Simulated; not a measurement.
The relaxed structure here is a generated cell of IrO2: the first start was made by placing the elements on the sites of a structure type, and the end was not matched to a known phase here, so it may be hypothetical. Known forms of IrO2 include space group No. 136.

The end point of a relaxation of IrO2. The numbers are results of PBEsol (plane waves to 420 eV, PAW, scalar-relativistic), not measurements.

```xyz
12
Lattice="4.2370 0.0000 0.0000 0.0000 5.6045 0.0000 0.0000 0.0000 5.2496" Properties=species:S:1:pos:R:3 pbc="T T T"
Ir     2.1185     0.7940     3.9372
Ir     0.0000     2.0082     1.3124
Ir     2.1185     4.8105     1.3124
Ir     0.0000     3.5963     3.9372
O      1.0102     2.1664     4.8311
O      3.1287     0.6359     0.4185
O      3.2268     3.4381     0.4185
O      1.1083     4.9686     4.8311
O      3.2268     2.1664     3.0432
O      1.1083     0.6359     2.2063
O      1.0102     3.4381     2.2063
O      3.1287     4.9686     3.0432
```

### Question
Find the space group and the Wyckoff positions (tolerance 0.01 Å).

### Answer
Space group Pbcn (No. 60); a = 4.237 Å, b = 5.604 Å, c = 5.250 Å, α = β = γ = 90.00°

```
atom  site  symmetry       x       y       z
----  ----  --------  ------  ------  ------
Ir      4c       .2.  0.0000  0.3583  0.2500
O       8d         1  0.2616  0.1135  0.4203
```

### Question
Give the shortest distances between elements (the closest pairs, up to four, under 3.6 Å).

### Answer
Ir–O 1.97 Å; O–O 2.53 Å; Ir–Ir 3.07 Å.

```json
{
  "volume_per_atom": "10.39 Å³",
  "density": "11.95 g/cm³",
  "band_gap": "zero (metallic)",
  "Density of states at the Fermi level": "about 0.74 states/eV/atom (0.05 eV Fermi–Dirac broadening, 9×7×7 k-mesh)"
}
```

No spin polarisation in the result. No Hubbard U is applied.

The run could not lose the symmetry of its start, so the end can be a saddle point.
